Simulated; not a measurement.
Input file for the program:

Input:
```yaml
crystal:
  lattice:
    - [1.3416901773, -4.8216810113, 0.0]
    - [1.3416901773, 4.8216810113, 0.0]
    - [0.0, 0.0, 4.087524808]
  atoms:
    - { symbol: W, position: [0.657334967, 0.342665033, 0.25] }
    - { symbol: Co, position: [0.9267080126, 0.0732919874, 0.25] }
    - { symbol: W, position: [0.342665033, 0.657334967, 0.75] }
    - { symbol: Co, position: [0.0732919874, 0.9267080126, 0.75] }
kpoints:
  mp_grid: { grid: [16, 16, 10] }
  band_path:
    path:
      - [[0.0, 0.0, 0.0], [-0.5, 0.5, 0.0], [-0.2693574229, 0.7306425771, 0.0]]  # Γ-Y-C_0
      - [[0.2693574229, 0.2693574229, 0.0], [0.0, 0.0, 0.0], [0.0, 0.0, 0.5], [0.2693574229, 0.2693574229, 0.5]]  # Σ_0-Γ-Z-A_0
      - [[-0.2693574229, 0.7306425771, 0.5], [-0.5, 0.5, 0.5], [-0.5, 0.5, 0.0]]  # E_0-T-Y
      - [[0.0, 0.0, 0.0], [0.0, 0.5, 0.0], [0.0, 0.5, 0.5], [0.0, 0.0, 0.5], [-0.5, 0.5, 0.5]]  # Γ-S-R-Z-T
    npoints: 10
basis: { xc_grid: 2 }
hamiltonian:
  xc: pbe
  pseudopotentials: { paw: { folder: ./paw }, kind: paw }
scf:
  n_extra_bands: 8
  convergence: { dr2_threshold: 0.0000000001 }
  occupations: { method: gaussian, width: 0.1 }
checkpoint: { write: metal.run }
output:
  forces: true
  stress: true
  eigenvalues: true
  cutoff_correction: 700 eV
  dos:
    e_range: [-15.0, 12.0]
    de: 0.05
    nscf_kmesh: { grid: [24, 24, 15] }
    projected: { site_lists: { cell: [Co, W] } }
```

Output (shortened):

```
Pseudopotential: W, paw, valence charge 14
Pseudopotential: Co, paw, valence charge 17
Functional definition: PBE
Crystal: 4 atoms, lattice volume = 52.886 Å³
Basis set: ecut = 420 eV, 1041 PW (Γ), exchange–correlation on 72×72×60 points (8 copies of the dense FFT grid, shifted against one another)
Bands: 39, of which v1, the nominal top of the filled ones, is band 31 counted from 1 (30 counted from 0)
Symmetry: 8 space group operations
Space group: Cmcm (ITA 63), of the structure as read, at distance tolerance 3.8e-5 Å
k-points: 438 of 2560
SCF iter   1: F=—  HF=-31034.325088 eV  |F-HF|=—  |Δ(HF+E_count)|=         —  Δρ=3.95e-1  dr2=1.01e2  ethr=3.10e-3  ⟨swp⟩=4.6  Hψ=53685  notcnv=0  defer=19
preconditioner: auto → Kerker (q_TF=auto, 2.802 Å⁻¹)
SCF iter   2: F=—  HF=-31025.765064 eV  |F-HF|=—  |Δ(HF+E_count)|=    8.56e0  Δρ=7.74e-2  dr2=7.15e0  ethr=3.10e-3  ⟨swp⟩=3.0  Hψ=39039  notcnv=0  defer=622
SCF iter   3: F=—  HF=-31024.004474 eV  |F-HF|=—  |Δ(HF+E_count)|=    1.76e0  Δρ=3.62e-2  dr2=1.78e0  ethr=3.10e-3  ⟨swp⟩=3.0  Hψ=31054  notcnv=0  defer=620
SCF iter   4: F=—  HF=-31023.779406 eV  |F-HF|=—  |Δ(HF+E_count)|=   2.25e-1  Δρ=2.09e-2  dr2=1.59e-1  ethr=2.87e-3  ⟨swp⟩=2.5  Hψ=25817  notcnv=0  defer=620
SCF iter   5: F=—  HF=-31023.781359 eV  |F-HF|=—  |Δ(HF+E_count)|=   1.95e-3  Δρ=1.96e-2  dr2=2.46e-1  ethr=2.57e-4  ⟨swp⟩=1.6  Hψ=21899  notcnv=0  defer=605
SCF iter   6: F=—  HF=-31023.766793 eV  |F-HF|=—  |Δ(HF+E_count)|=   1.46e-2  Δρ=4.96e-3  dr2=1.32e-2  ethr=2.57e-4  ⟨swp⟩=1.8  Hψ=20481  notcnv=0  defer=601
SCF iter   7: F=—  HF=-31023.765926 eV  |F-HF|=—  |Δ(HF+E_count)|=   8.68e-4  Δρ=3.16e-4  dr2=8.03e-5  ethr=2.13e-5  ⟨swp⟩=1.1  Hψ=16870  notcnv=0  defer=601
SCF iter   8: F=—  HF=-31023.765902 eV  |F-HF|=—  |Δ(HF+E_count)|=   2.37e-5  Δρ=5.55e-4  dr2=2.06e-4  ethr=1.30e-7  ⟨swp⟩=2.0  Hψ=23286  notcnv=0  defer=601
SCF iter  13: F=-31023.765890 eV  HF=-31023.765890 eV  |F-HF|=7.28e-12  |Δ(HF+E_count)|=  2.91e-11  Δρ=2.01e-7  dr2=1.51e-11  ethr=1.00e-12  ⟨swp⟩=9.8  Hψ=70949  notcnv=0
SCF 1 converged in 13 iterations: F = -31023.765890 eV  dr2 = 1.51e-11
NSCF: frozen V_eff on 114 k-points
NSCF: frozen V_eff on 1256 k-points
SCF converged after 13 iterations
Free energy (F): -31023.765890 eV
Harris-Foulkes:  -31023.765890 eV  (|F-HF|=7.28e-12)
Internal energy: -31023.741290 eV  (E = F + TS)
E sigma→0 (E₀):  -31023.753590 eV
Entropy (-TS):   -0.024600 eV (-6.150 meV/atom)
Estimated correction to a cutoff of 700 eV: -0.009337 eV
Fermi energy:    20.843485 eV
--- Per-component energies (eV) ---
  E_band       = -613.949034
  E_kinetic    = 1429.935966
  E_local      = -6988.727784  (includes V_loc(G=0)·N_el)
  E_nonlocal   = 815.763066
  E_hartree    = 3131.082777
  E_xc         = -721.114730
  E_vxc        = -701.860750  (∫ρ·V_xc dr)
  E_paw        = -20296.789787  (= ΣΔE_a)
  E_vpaw       = -1431.225242  (= ΣTr[D̂ρ^β])
  E_aug_tail   = 0.000279  (compensation charges beyond the density's cutoff)
  E_ewald      = -8393.891077
  E_smearing   = -0.024600  (= −TS)
  E_closure    = 0.000000  (closes the sum)
  Σ components = -31023.765890   (vs F -31023.765890, Δ=0.00e0)
  [band-id]    e_kinetic+e_local+e_nonlocal+2·e_hartree+e_vxc+e_vpaw+e_augmentation_tail = -613.948910   (vs E_band -613.949034, Δ=1.23e-4)
--- Forces (eV/Å), atoms counted from 1 ---
  atom   1  W      0.00000000    -0.00029171     0.00000000
  atom   2  Co     0.00000000     0.00092021     0.00000000
  atom   3  W      0.00000000     0.00029171     0.00000000
  atom   4  Co     0.00000000    -0.00092021     0.00000000
  max |Σ_I F_I| component: 2.17e-19 eV/Å
--- Stress (GPa, compression-positive) ---
       -0.010218       0.000000       0.000000
        0.000000      -0.013194       0.000000
        0.000000       0.000000       0.005351
  P = ⅓ Tr σ = -0.0060 GPa (-0.060 kbar)
--- Band table (eV; the first three rows and the last of 438) ---
  k-point 0: bands = ["-74.0238", "-74.0045", "-52.9789", "-52.9463", "-37.4593", "-37.3574", "-37.3437", "-37.3116", "-37.1479", "-37.1313", "-17.3510", "-17.3237", "-17.1005", "-17.0695", "-16.6577", "-16.5770", "11.7041", "15.4994", "15.8505", "16.7760", …
  k-point 1: bands = ["-74.0233", "-74.0050", "-52.9781", "-52.9471", "-37.4577", "-37.3669", "-37.3358", "-37.3114", "-37.1475", "-37.1317", "-17.3532", "-17.3246", "-17.0983", "-17.0715", "-16.6558", "-16.5791", "11.8270", "15.5039", "15.7451", "16.8481", …
  k-point 2: bands = ["-74.0219", "-74.0064", "-52.9759", "-52.9495", "-37.4530", "-37.3815", "-37.3258", "-37.3108", "-37.1463", "-37.1329", "-17.3581", "-17.3280", "-17.0930", "-17.0763", "-16.6503", "-16.5851", "12.1871", "15.4444", "15.6405", "16.7409", …
  k-point 437: bands = ["-74.0141", "-74.0141", "-52.9631", "-52.9631", "-37.4230", "-37.4230", "-37.3101", "-37.3101", "-37.1395", "-37.1395", "-17.3856", "-17.3856", "-17.0599", "-17.0599", "-16.6180", "-16.6180", "14.7728", "14.7728", "16.1786", "16.1786", …
```

Cost: around 2.6 core-minutes (rough) on shared cores.

The start of the workflow was typed in or built on a structure type; neither database checked (COD, Materials Project) lists it. Its standing as an ambient phase is unchecked. The cell was relaxed with PBE under the symmetry of its start; whether a distortion lowers the energy is not shown. The run is not spin-polarised. Spin–orbit coupling is left out wherever it is not named.

Potentials: the earlier of the program's two PAW sets.

The program is a plane-wave DFT code.
